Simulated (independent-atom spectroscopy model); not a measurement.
# Electron backscattering and penetration of Y₂MnNiO₆

Material: Y₂MnNiO₆, density 5.742 g/cm³ (from a DFT-relaxed cell). Monte Carlo simulation with 6000 electron tracks, free-atom Dirac elastic cross sections and the Joy-Luo stopping power; no straggling, secondaries or channelling.

Beam tilt 45° from the normal.

```
beam (keV)  backscatter coefficient  mean exit energy / beam energy  depth holding 99 % of tracks (nm)  median deposition depth (nm)  radius holding 90 % of exits (nm)
         5                     0.37                            0.71                                150                            43                                 90
        10                     0.36                            0.71                                460                           130                                300
        30                     0.39                            0.72                               2900                           840                               1900
```

Run: 1.3 s of CPU time on 1 thread of Intel(R) Xeon(R) Processor @ 2.60GHz (shared host), peak memory 0.87 GiB.
